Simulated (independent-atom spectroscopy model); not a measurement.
CrF₆: ion backscattering

Material: CrF₆, density 3.156 g/cm³ (from a DFT-relaxed cell). Simulated ion backscattering from a thin film (Rutherford cross sections with L'Ecuyer screening, mean atomic weights, no energy loss or resonances); ideal resolution, and atoms about as light as the ion give no peak.

Conditions: 3 MeV ⁷Li ions, scattering angle 165°.

```
energy (keV)  assignment  relative intensity  kinematic factor  cross section (b/sr)
         653           F                66.0            0.2176                0.0817
        1759          Cr               100.0            0.5863                 0.743
```
